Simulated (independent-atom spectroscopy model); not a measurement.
X-ray fluorescence of CsNbNiO₂F₄

Material: CsNbNiO₂F₄, density 4.489 g/cm³ (from a DFT-relaxed cell). Simulated primary fluorescence of a thick homogeneous sample (Sherman equation, xraylib cascade cross sections); no secondary enhancement or detector response. Only a fixed set of main lines is modelled (Kα, Kβ; from Sc Lℓ, Lη, Lα, Lβ1-4,6,15, Lγ1-3; from Gd Mα and Mβ, which are rough), and Siegbahn partners within 80 eV are merged at their weighted mean. Lines under 1 keV or 0.3 % are left out.

Input settings:

```yaml
task: "xrf"
elements: ["Cs", "Nb", "Ni", "O", "F"]
counts: [1, 1, 1, 2, 4]
density: 4.489   # g/cm^3
photon_energy: 59.54   # keV
incidence_angle: 90   # deg
take_off_angle: 30   # deg
```

Conditions: 59.54 keV photons, incidence 90°, take-off 30° from the surface.

| energy (keV) | assignment | relative intensity | depth (μm) |
| --- | --- | --- | --- |
| 4.285 | Cs Lα1,2 | 0.36 | 3.0 |
| 7.472 | Ni Kα1,2 | 0.39 | 5.9 |
| 16.521 | Nb Kα2 | 6.2 | 35 |
| 16.615 | Nb Kα1 | 12.0 | 36 |
| 18.617 | Nb Kβ1,3 | 4.0 | 48 |
| 18.952 | Nb Kβ2 | 0.62 | 50 |
| 30.625 | Cs Kα2 | 52.7 | 88 |
| 30.973 | Cs Kα1 | 100.0 | 90 |
| 34.964 | Cs Kβ1,3 | 38.1 | 120 |
| 35.819 | Cs Kβ2 | 8.4 | 120 |

The depth is the 1/e sampling depth of each line in this geometry.

No peak is listed for O, F: its lines are not excited, lie outside the range or fall under the cut.
